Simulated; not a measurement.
A starting guess for Hf6O:

```yaml
crystal:
  lattice:
    - [5.57000, 0.00000, 0.00000]
    - [-2.78500, 4.82376, 0.00000]
    - [0.00000, 0.00000, 5.09459]
  atoms:
    - { symbol: Hf, position: [0.00000, 0.33290, 0.25226] }
    - { symbol: Hf, position: [0.33290, 0.33290, 0.74774] }
    - { symbol: Hf, position: [0.66710, 0.66710, 0.25226] }
    - { symbol: Hf, position: [0.00000, 0.66710, 0.74774] }
    - { symbol: Hf, position: [0.33290, 0.00000, 0.25226] }
    - { symbol: Hf, position: [0.66710, 0.00000, 0.74774] }
    - { symbol: O, position: [0.00000, 0.00000, 0.00000] }
```

Problem. What pressure and largest force component does plane-wave PAW PBE find here?

Solution. 1.2 GPa and 0.25 eV/Å.

Problem. Cell and atoms are relaxed under the start's symmetry. What changes?

Solution. The volume grows by 0.7 % and the energy changes by -3 meV/atom; space group P-31m. Structure at the end of this first relaxation, on a coarse k-mesh:
```yaml
crystal:
  lattice:
    - [5.57691, 0.00000, 0.00000]
    - [-2.78845, 4.82974, 0.00000]
    - [0.00000, 0.00000, 5.11996]
  atoms:
    - { symbol: Hf, position: [0.00000, 0.33368, 0.25651] }
    - { symbol: Hf, position: [0.33368, 0.33368, 0.74349] }
    - { symbol: Hf, position: [0.66632, 0.66632, 0.25651] }
    - { symbol: Hf, position: [0.00000, 0.66632, 0.74349] }
    - { symbol: Hf, position: [0.33368, 0.00000, 0.25651] }
    - { symbol: Hf, position: [0.66632, 0.00000, 0.74349] }
    - { symbol: O, position: [0.00000, 0.00000, 0.00000] }
```

The start of the workflow was typed in or built on a structure type; neither database checked (COD, Materials Project) lists it. Its standing as an ambient phase is unchecked. The cell was relaxed with PBE under the symmetry of its start; whether a distortion lowers the energy is not shown. No spin polarisation was allowed. Spin–orbit coupling is left out wherever it is not named.

Potentials: the earlier of the program's two PAW sets.
